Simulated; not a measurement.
A run. Input:

Input:
```yaml
crystal:
  lattice:
    - [4.15706, 0.0, 0.0]
    - [0.0, 4.15706, 0.0]
    - [0.0, 0.0, 4.15706]
  atoms:
    - { symbol: La, position: [0.0, 0.0, 0.0] }
    - { symbol: B, position: [0.19853, 0.5, 0.5] }
    - { symbol: B, position: [0.5, 0.19853, 0.5] }
    - { symbol: B, position: [0.80147, 0.5, 0.5] }
    - { symbol: B, position: [0.5, 0.80147, 0.5] }
    - { symbol: B, position: [0.5, 0.5, 0.19853] }
    - { symbol: B, position: [0.5, 0.5, 0.80147] }
kpoints:
  mp_grid: { grid: [6, 6, 6] }
basis: { xc_grid: 2 }
hamiltonian:
  xc: pbe
  pseudopotentials: { kind: paw }
scf:
  occupations: { method: gaussian, width: 0.05 }
relax:
  f_tol: 0.02
  max_steps: 150
  cell: {}
output: { eigenvalues: true }
```

Output (shortened):

```
Pseudopotential: La, paw, valence charge 11
Pseudopotential: B, paw, valence charge 3
Functional definition: PBE
Crystal: 7 atoms, lattice volume = 71.839 Å³
Basis set: ecut = 420 eV, 1365 PW (Γ), exchange–correlation on 60×60×60 points (8 copies of the dense FFT grid, shifted against one another)
Bands: 22, of which v1, the nominal top of the filled ones, is band 15 counted from 1 (14 counted from 0)
Symmetry: 48 space group operations
Space group: Pm-3m (ITA 221), of the structure as read, at distance tolerance 4.2e-5 Å
k-points: 20 of 216
SCF iter   1: F=—  HF=-7189.498171 eV  |F-HF|=—  |Δ(HF+E_count)|=         —  Δρ=3.55e-3  dr2=9.92e-3  ethr=1.77e-3  ⟨swp⟩=5.0  Hψ=2052  notcnv=0
preconditioner: auto → Resta (q_TF=auto, 2.345 Å⁻¹)
SCF iter   2: F=—  HF=-7189.495067 eV  |F-HF|=—  |Δ(HF+E_count)|=   3.10e-3  Δρ=1.32e-3  dr2=1.03e-3  ethr=3.42e-5  ⟨swp⟩=2.5  Hψ=1008  notcnv=0  defer=24
SCF iter   3: F=—  HF=-7189.494914 eV  |F-HF|=—  |Δ(HF+E_count)|=   1.54e-4  Δρ=4.14e-4  dr2=1.02e-4  ethr=3.56e-6  ⟨swp⟩=2.0  Hψ=800  notcnv=0  defer=24
SCF iter   4: F=—  HF=-7189.494922 eV  |F-HF|=—  |Δ(HF+E_count)|=   7.85e-6  Δρ=5.62e-5  dr2=2.14e-6  ethr=3.52e-7  ⟨swp⟩=2.4  Hψ=620  notcnv=0  defer=24
SCF iter   5: F=—  HF=-7189.494940 eV  |F-HF|=—  |Δ(HF+E_count)|=   1.82e-5  Δρ=1.14e-5  dr2=1.06e-7  ethr=7.37e-9  ⟨swp⟩=2.3  Hψ=648  notcnv=0  defer=24
SCF iter   6: F=-7189.494940 eV  HF=-7189.494940 eV  |F-HF|=2.05e-10  |Δ(HF+E_count)|=   5.99e-8  Δρ=2.04e-6  dr2=3.14e-9  ethr=3.45e-10  ⟨swp⟩=9.2  Hψ=2028  notcnv=0
SCF 1 converged in 6 iterations: F = -7189.494940 eV  dr2 = 3.14e-9
relax step   1: F+E_penalty+E_count = -7189.49493984 eV  Δ(F+E_penalty+E_count) = +0.000e0 eV  max|allowed force component| = 3.155e-1 eV/Å  Δτ_max = 0.0000 Å  P = -0.510 GPa  Ω = 71.839 Å³  (6 SCF iters, dr2 threshold 1.00e-7 eV, accepted)
Crystal: 7 atoms, lattice volume = 71.839 Å³
iter 1 solved again at ethr=3.01e-6 eV; its pass at ethr=3.10e-3 eV (dr2=8.73e-4 eV) is discarded
SCF iter   1: F=—  HF=-7189.498643 eV  |F-HF|=—  |Δ(HF+E_count)|=         —  Δρ=8.94e-4  dr2=9.41e-4  ethr=3.01e-6  ⟨swp⟩=1.4  Hψ=2137  notcnv=0
preconditioner: auto → Resta (q_TF=auto, 2.345 Å⁻¹)
SCF iter   2: F=—  HF=-7189.498373 eV  |F-HF|=—  |Δ(HF+E_count)|=   2.70e-4  Δρ=4.06e-4  dr2=1.69e-4  ethr=3.01e-6  ⟨swp⟩=2.5  Hψ=607  notcnv=0
SCF iter   3: F=—  HF=-7189.498327 eV  |F-HF|=—  |Δ(HF+E_count)|=   4.58e-5  Δρ=3.44e-5  dr2=6.58e-7  ethr=2.41e-9  ⟨swp⟩=5.7  Hψ=2536  notcnv=0
SCF iter   4: F=-7189.498327 eV  HF=-7189.498327 eV  |F-HF|=2.39e-8  |Δ(HF+E_count)|=   1.84e-7  Δρ=1.05e-5  dr2=6.45e-8  ethr=2.27e-9  ⟨swp⟩=2.6  Hψ=1620  notcnv=0
SCF 2 converged in 4 iterations: F = -7189.498327 eV  dr2 = 6.45e-8
relax step   2: F+E_penalty+E_count = -7189.49832727 eV  Δ(F+E_penalty+E_count) = -3.387e-3 eV  max|allowed force component| = 1.691e-1 eV/Å  Δτ_max = 0.0023 Å  P = -0.416 GPa  Ω = 71.839 Å³  energy of the carried Pulay correction = -7.558e-7 eV  (4 SCF …
Crystal: 7 atoms, lattice volume = 71.657 Å³
iter 1 solved again at ethr=6.58e-6 eV; its pass at ethr=3.10e-3 eV (dr2=1.91e-3 eV) is discarded
SCF iter   1: F=—  HF=-7189.500697 eV  |F-HF|=—  |Δ(HF+E_count)|=         —  Δρ=1.14e-3  dr2=2.03e-3  ethr=6.58e-6  ⟨swp⟩=1.1  Hψ=2228  notcnv=0
preconditioner: auto → Resta (q_TF=auto, 2.346 Å⁻¹)
SCF iter   2: F=—  HF=-7189.500147 eV  |F-HF|=—  |Δ(HF+E_count)|=   5.50e-4  Δρ=4.75e-4  dr2=2.97e-4  ethr=6.58e-6  ⟨swp⟩=2.5  Hψ=617  notcnv=0
SCF iter   3: F=—  HF=-7189.500063 eV  |F-HF|=—  |Δ(HF+E_count)|=   8.36e-5  Δρ=5.24e-5  dr2=2.11e-6  ethr=1.02e-6  ⟨swp⟩=2.0  Hψ=642  notcnv=0
SCF iter   4: F=-7189.500063 eV  HF=-7189.500063 eV  |F-HF|=7.02e-9  |Δ(HF+E_count)|=   5.36e-7  Δρ=1.71e-5  dr2=1.26e-7  ethr=2.41e-9  ⟨swp⟩=6.7  Hψ=2137  notcnv=0
SCF 3 converged in 4 iterations: F = -7189.500063 eV  dr2 = 1.26e-7
relax step   3: F+E_penalty+E_count = -7189.50006267 eV  Δ(F+E_penalty+E_count) = -1.735e-3 eV  max|allowed force component| = 4.208e-4 eV/Å  Δτ_max = 0.0026 Å  P = +0.149 GPa  Ω = 71.657 Å³  energy of the carried Pulay correction = +2.798e-4 eV  (4 SCF …
Crystal: 7 atoms, lattice volume = 71.740 Å³
iter 1 solved again at ethr=1.53e-7 eV; its pass at ethr=3.10e-3 eV (dr2=4.43e-5 eV) is discarded
SCF iter   1: F=—  HF=-7189.499954 eV  |F-HF|=—  |Δ(HF+E_count)|=         —  Δρ=1.67e-4  dr2=4.47e-5  ethr=1.53e-7  ⟨swp⟩=1.6  Hψ=2168  notcnv=0
preconditioner: auto → Resta (q_TF=auto, 2.346 Å⁻¹)
SCF iter   2: F=—  HF=-7189.499961 eV  |F-HF|=—  |Δ(HF+E_count)|=   7.29e-6  Δρ=6.66e-5  dr2=5.48e-6  ethr=1.53e-7  ⟨swp⟩=2.4  Hψ=577  notcnv=0
SCF iter   3: F=—  HF=-7189.499959 eV  |F-HF|=—  |Δ(HF+E_count)|=   1.81e-6  Δρ=1.47e-5  dr2=2.22e-7  ethr=1.89e-8  ⟨swp⟩=2.0  Hψ=618  notcnv=0
SCF iter   4: F=-7189.499959 eV  HF=-7189.499959 eV  |F-HF|=2.12e-9  |Δ(HF+E_count)|=   6.97e-8  Δρ=3.33e-6  dr2=7.40e-9  ethr=1.91e-10  ⟨swp⟩=5.8  Hψ=2070  notcnv=0
SCF 4 converged in 4 iterations: F = -7189.499959 eV  dr2 = 7.40e-9
relax step   4: F+E_penalty+E_count = -7189.49995933 eV  Δ(F+E_penalty+E_count) = +1.033e-4 eV  max|allowed force component| = 3.587e-3 eV/Å  Δτ_max = 0.0001 Å  P = -0.050 GPa  Ω = 71.740 Å³  energy of the carried Pulay correction = +1.527e-4 eV  (4 SCF …
Crystal: 7 atoms, lattice volume = 71.718 Å³
iter 1 solved again at ethr=8.39e-9 eV; its pass at ethr=3.10e-3 eV (dr2=2.43e-6 eV) is discarded
SCF iter   1: F=—  HF=-7189.499979 eV  |F-HF|=—  |Δ(HF+E_count)|=         —  Δρ=4.60e-5  dr2=2.46e-6  ethr=8.39e-9  ⟨swp⟩=1.6  Hψ=2177  notcnv=0
preconditioner: auto → Resta (q_TF=auto, 2.346 Å⁻¹)
SCF iter   2: F=—  HF=-7189.499997 eV  |F-HF|=—  |Δ(HF+E_count)|=   1.78e-5  Δρ=2.02e-5  dr2=3.66e-7  ethr=8.39e-9  ⟨swp⟩=2.2  Hψ=599  notcnv=0
SCF iter   3: F=—  HF=-7189.499997 eV  |F-HF|=—  |Δ(HF+E_count)|=   1.29e-7  Δρ=3.75e-6  dr2=1.31e-8  ethr=1.26e-9  ⟨swp⟩=2.0  Hψ=615  notcnv=0
SCF iter   4: F=-7189.499997 eV  HF=-7189.499997 eV  |F-HF|=1.05e-10  |Δ(HF+E_count)|=   4.31e-9  Δρ=7.29e-7  dr2=3.48e-10  ethr=2.20e-11  ⟨swp⟩=4.0  Hψ=1386  notcnv=0
SCF 5 converged in 4 iterations: F = -7189.499997 eV  dr2 = 3.48e-10
relax step   5: F+E_penalty+E_count = -7189.49999703 eV  Δ(F+E_penalty+E_count) = -3.770e-5 eV  max|allowed force component| = 1.153e-5 eV/Å  Δτ_max = 0.0001 Å  P =  0.000 GPa  Ω = 71.718 Å³  energy of the carried Pulay correction = +1.861e-4 eV  (4 SCF …
Crystal: 7 atoms, lattice volume = 71.718 Å³
iter 1 solved again at ethr=4.06e-8 eV; its pass at ethr=3.10e-3 eV (dr2=1.18e-5 eV) is discarded
SCF iter   1: F=—  HF=-7189.499769 eV  |F-HF|=—  |Δ(HF+E_count)|=         —  Δρ=5.31e-6  dr2=2.33e-9  ethr=4.06e-8  ⟨swp⟩=3.8  Hψ=3421  notcnv=0
preconditioner: auto → Resta (q_TF=auto, 2.346 Å⁻¹)
SCF iter   2: F=—  HF=-7189.499786 eV  |F-HF|=—  |Δ(HF+E_count)|=   1.69e-5  Δρ=2.81e-6  dr2=7.18e-10  ethr=8.04e-12  ⟨swp⟩=2.8  Hψ=821  notcnv=0
SCF iter   3: F=-7189.499786 eV  HF=-7189.499786 eV  |F-HF|=5.46e-12  |Δ(HF+E_count)|=   3.72e-9  Δρ=2.25e-7  dr2=4.26e-11  ethr=1.00e-12  ⟨swp⟩=5.5  Hψ=2045  notcnv=0
SCF 6 converged in 3 iterations: F = -7189.499786 eV  dr2 = 4.26e-11
relax step   6: F+E_penalty+E_count = -7189.49978586 eV  Δ(F+E_penalty+E_count) = +2.112e-4 eV  max|allowed force component| = 6.416e-5 eV/Å  Δτ_max = 0.0000 Å  P = -0.001 GPa  Ω = 71.718 Å³  stress off target by 6.75e-4 GPa  SCF on the basis re-selected at …
basis re-selected at this cell: Δ(F+E_penalty+E_count) = +2.112e-4 eV, ΔP =  0.000 GPa vs the last step
the relaxation is at rest under the 48 symmetry operations that the run kept from its start: a minimum is not shown …
SCF converged after 3 iterations
Stability not checked: this state was not tested for a lower state beside it, because too few of the mixer's solves of this state at the end of the SCF gave a …
Free energy (F): -7189.499786 eV
Harris-Foulkes:  -7189.499786 eV  (|F-HF|=5.46e-12)
Internal energy: -7189.497981 eV  (E = F + TS)
E sigma→0 (E₀):  -7189.498884 eV
Entropy (-TS):   -0.001805 eV (-0.258 meV/atom)
Fermi energy:    12.148522 eV
--- Per-component energies (eV) ---
  E_band       = 48.356135
  E_kinetic    = 492.389373
  E_local      = -387.213137  (includes V_loc(G=0)·N_el)
  E_nonlocal   = 166.133505
  E_hartree    = 119.491277
  E_xc         = -335.091558
  E_vxc        = -380.310461  (∫ρ·V_xc dr)
  E_paw        = -5889.837378  (= ΣΔE_a)
  E_vpaw       = -81.625630  (= ΣTr[D̂ρ^β])
  E_aug_tail   = -0.000017  (compensation charges beyond the density's cutoff)
  E_ewald      = -1355.370046
  E_smearing   = -0.001805  (= −TS)
  E_closure    = 0.000000  (closes the sum)
  Σ components = -7189.499786   (vs F -7189.499786, Δ=0.00e0)
  [band-id]    e_kinetic+e_local+e_nonlocal+2·e_hartree+e_vxc+e_vpaw+e_augmentation_tail = 48.356186   (vs E_band 48.356135, Δ=5.09e-5)
--- Forces (eV/Å), atoms counted from 1 ---
  atom   1  La     0.00000000     0.00000000     0.00000000
  atom   2  B     -0.00006416     0.00000000     0.00000000
  atom   3  B      0.00000000    -0.00006416     0.00000000
  atom   4  B      0.00006416     0.00000000     0.00000000
  atom   5  B      0.00000000     0.00006416     0.00000000
  atom   6  B      0.00000000     0.00000000    -0.00006416
  atom   7  B      0.00000000     0.00000000     0.00006416
  max |Σ_I F_I| component: 9.26e-18 eV/Å
--- Stress (GPa, compression-positive) ---
       -0.000675       0.000000       0.000000
        0.000000      -0.000675       0.000000
        0.000000       0.000000      -0.000675
  P = ⅓ Tr σ = -0.0007 GPa (-0.007 kbar)
--- Band table (eV; the first three rows and the last of 20) ---
  k-point 0: bands = ["-20.9144", "-4.6471", "-4.6471", "-4.6471", "-3.3962", "4.2282", "4.5978", "4.5978", "4.5978", "5.1665", "5.1665", "10.2735", "10.2735", "10.2735", "12.3289", "12.3289", "12.3289", "13.6408", "13.6408", "13.9134", "14.0861", "14.0861"]
  k-point 1: bands = ["-20.9083", "-4.9051", "-4.6269", "-4.6269", "-3.1195", "3.0693", "4.5830", "4.5830", "4.8010", "5.2735", "6.5120", "9.6351", "9.6351", "10.3588", "11.3187", "13.0208", "13.0208", "13.6738", "13.9510", "14.0194", "14.1188", "14.1188"]
  k-point 2: bands = ["-20.8960", "-5.2774", "-4.5860", "-4.5860", "-2.6709", "1.9583", "4.5429", "4.5429", "5.1542", "5.5222", "8.1488", "8.9245", "8.9245", "10.1441", "10.5468", "13.5877", "13.5877", "13.6336", "14.0969", "14.1439", "14.1924", "14.1924"]
  k-point 19: bands = ["-20.8437", "-4.9270", "-4.9270", "-4.9270", "-2.5428", "2.1081", "2.1081", "2.1081", "7.4278", "7.4278", "7.4278", "9.7357", "9.7357", "9.7357", "13.5610", "13.8370", "13.8370", "13.8370", "13.8531", "13.8531", "13.8531", "16.4821"]
--- Relaxed structure (5 steps of the walk, 5 accepted, 1 SCFs on fresh bases) ---
  F+E_penalty+E_count = -7189.49978586 eV   max|allowed force component| = 6.416e-5 eV/Å   (the final SCF, on the basis selected at the relaxed cell)
  cell:  # Å, volume = 71.7181 Å³
    - [4.1547308042687945, 0.0, 0.0]
    - [0.0, 4.1547308042687945, 0.0]
    - [0.0, 0.0, 4.1547308042687945]
  atoms:
    - { symbol: La, position: [0.0, 0.0, 0.0] }
    - { symbol: B, position: [0.19971890746212467, 0.49999999999999994, 0.49999999999999994] }
    - { symbol: B, position: [0.49999999999999994, 0.19971890746212467, 0.49999999999999994] }
    - { symbol: B, position: [0.8002810925378754, 0.49999999999999994, 0.49999999999999994] }
    - { symbol: B, position: [0.49999999999999994, 0.8002810925378754, 0.49999999999999994] }
    - { symbol: B, position: [0.49999999999999994, 0.49999999999999994, 0.19971890746212467] }
    - { symbol: B, position: [0.49999999999999994, 0.49999999999999994, 0.8002810925378754] }
```

Cost: very roughly 14 core-seconds on shared cores.

The cell was relaxed with PBE under the symmetry of its start. Spin–orbit coupling is left out wherever it is not named.

Potentials: the later of the program's two PAW sets.

The program is a plane-wave DFT code.
